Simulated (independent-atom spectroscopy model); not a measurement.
## X-ray reflectivity of Nb / Rh / MoSe₂ / BN / GaAs

Model calculation of the specular X-ray reflectivity by Parratt recursion with Névot-Croce roughness and Henke factors; no beam divergence or background; θ is the grazing angle of incidence, not 2θ. Photon energy 17479.3 eV; layers from the top.

```
layer  density (g/cm³)  thickness (nm)  roughness of its top (nm)
   Nb              7.3            13.4                       0.32
   Rh            10.99            3.02                       0.54
MoSe₂             6.63            30.4                       0.87
   BN             1.98            35.1                       0.64
 GaAs             5.32       substrate                       0.94
```

(θ (°), log₁₀ R): (0.060, -0.01), (0.070, -0.01), (0.080, -0.01), (0.090, -0.01), (0.100, -0.01), (0.110, -0.01), (0.120, -0.01), (0.130, -0.02), (0.140, -0.02), (0.150, -0.03), (0.160, -0.05), (0.170, -0.17), (0.180, -0.33), (0.190, -1.23), (0.200, -2.63), (0.210, -1.61), (0.220, -0.76), (0.230, -1.02), (0.240, -1.08), (0.250, -1.10), (0.260, -1.16), (0.270, -1.50), (0.280, -3.69), (0.290, -2.60), (0.300, -3.00), (0.310, -2.31), (0.320, -1.69), (0.330, -1.63), (0.340, -2.05), (0.350, -1.83), (0.360, -1.86), (0.370, -1.89), (0.380, -2.15), (0.390, -3.44), (0.400, -2.92), (0.410, -3.67), (0.420, -4.30), (0.430, -2.93), (0.440, -2.40), (0.450, -2.58), (0.460, -2.79), (0.470, -2.59), (0.480, -2.56), (0.490, -2.50), (0.500, -2.91), (0.510, -3.47), (0.520, -3.21), (0.530, -3.46), (0.540, -3.82), (0.550, -4.41)

The reflectivity stays below one half from 0.18° on. Away from its ends the grid shows 8 minima deeper than 0.02 in log₁₀ R, and log₁₀ R is -4.4 at 0.55°. Above the critical angle this step would barely resolve the fastest fringes.
